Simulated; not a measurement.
Method: PBEsol, scalar-relativistic; no spin polarisation; PAW, 600 eV, 12×12×12 k-mesh, Gaussian smearing of 0.05 eV; PAW files: the program's generated set soft_2.

A crystal of composition XSi2, relaxed at this level of theory, gives this pattern between 10° and 80°.

Cu Kα1 powder pattern (kinematic, no thermal factors).
2θ (°) (relative intensity): 16.24 (50), 26.78 (100), 32.83 (23), 35.62 (77), 36.35 (42), 40.05 (24), 49.22 (13), 49.78 (29), 50.16 (5), 52.35 (15), 55.19 (10), 59.76 (23), 63.18 (14), 63.51 (10), 64.93 (28), 65.56 (16), 68.82 (2), 74.69 (8), 75.43 (7), 77.19 (5), 79.53 (4)

Task: Which lattice and cell does the pattern come from?

Result: Tetragonal, space group I4/mmm (No. 139), a = 3.493 Å, b = 3.493 Å, c = 10.904 Å, α = 90.00°, β = 90.00°, γ = 90.00°. The line positions fix the lattice at most, not the space group, and lines under 1 % of the strongest aren't listed; this is the group of the computed cell.

A compound XSi2 has these computed properties.

```yaml
Band_gap: zero (metallic)
Density_of_states_at_the_Fermi_level: 0.54 states/(eV·atom)
f_electrons_orthogonalised_atomic_orbitals: X 0.53
Formation_energy_from_the_elements_0_K_uncorrected: -0.26 eV/atom
```

Sites: X on 2a, Si on 4e.

Task: Which element is X?
A. Ac
B. Th
C. Pa
D. Ra

Result: A. X is Ac, so the compound is AcSi2.

This is a trial structure made by placing the elements on a prototype's sites, so it needn't be the stable form.

No spin–orbit coupling, a notable omission for heavy elements. The cell is a metal with an odd number of electrons, and spin polarisation wasn't tried.

Cost: a run of the PBEsol single point behind this (3 atoms in its input) took 48 s of wall time on 4 threads (processor not recorded). The program was a development build.
